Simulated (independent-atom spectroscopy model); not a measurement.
# Angle-resolved photoemission from 5.6 nm Cu on SiO₂

Simulated: angle-resolved photoelectron peak ratio of a uniform film on a substrate, with effective attenuation lengths from TPP-2M inelastic mean free paths (nominal band gaps) corrected for elastic scattering by the single-scattering albedo, Dirac-Hartree-Slater cross sections, magic-angle geometry in the dipole approximation. Angles are from the surface normal. Film Cu (8.01 g/cm³) on SiO₂ (2.2 g/cm³), photon energy 9251.7 eV, peaks Cu 1s (film) and Si 1s (substrate).

Attenuation lengths: 0.481 nm for the film peak in the film, 7.54 nm for the substrate peak in the film and 15.2 nm in the substrate.

The ratio is R = R∞·[1 − exp(−d/(L_f cos θ))]/exp(−d/(L_s cos θ)), with L_f and L_s the first two lengths and R∞ = 1.464 the ratio of the bulk signals, which holds the third.

```
emission angle (°)  film/substrate ratio
                 0                  3.08
                10                  3.11
                20                  3.23
                30                  3.45
                40                  3.86
                45                  4.18
                50                  4.65
                55                  5.34
```
